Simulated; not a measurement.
AgI:
```
AgI
1.0
    4.65065     0.00000     0.00000
   -2.32532     4.02758     0.00000
    0.00000     0.00000     7.59731
I Ag
2 2
Direct
  0.33333   0.66667   0.00255
  0.66667   0.33333   0.50255
  0.33333   0.66667   0.62745
  0.66667   0.33333   0.12745
```

Relaxed with r²SCAN. Special points in fractions of this cell's reciprocal vectors: Γ (0.000, 0.000, 0.000); M (0.500, 0.000, 0.000); K (0.333, 0.333, 0.000); A (0.000, 0.000, 0.500); L (0.500, 0.000, 0.500); H (0.333, 0.333, 0.500).

Task: List the band energies nearest the valence-band maximum at these points for plane-wave PAW r²SCAN with spin–orbit coupling.

Result: In eV from the valence-band maximum; about four levels below and three above (degenerate sets whole), none deeper than 8.9 eV; points with the same levels are listed once.

| k | below | above |
|---|---|---|
| Γ | -0.04 -0.04 0.00 0.00 | 1.65 1.65 2.91 2.91 |
| M | -1.21 -1.21 -0.84 -0.84 | 3.56 3.56 3.80 3.80 |
| K | -1.64 -1.64 -1.58 -1.42 -1.42 | 4.41 4.54 4.54 |
| A | -0.37 -0.37 -0.37 -0.37 | 2.91 2.91 2.91 2.91 |
| L | -1.23 -1.23 -1.23 -1.23 | 3.49 3.49 3.49 3.49 |
| H | -1.29 -1.29 -1.23 -1.23 | 4.14 4.14 4.24 4.24 |

Space group P6_3mc (wurtzite). The cell was relaxed with r²SCAN under the symmetry of its start; of distortions, only those at the zone centre were tested. No spin polarisation was allowed.

Potentials: the later of the program's two PAW sets.
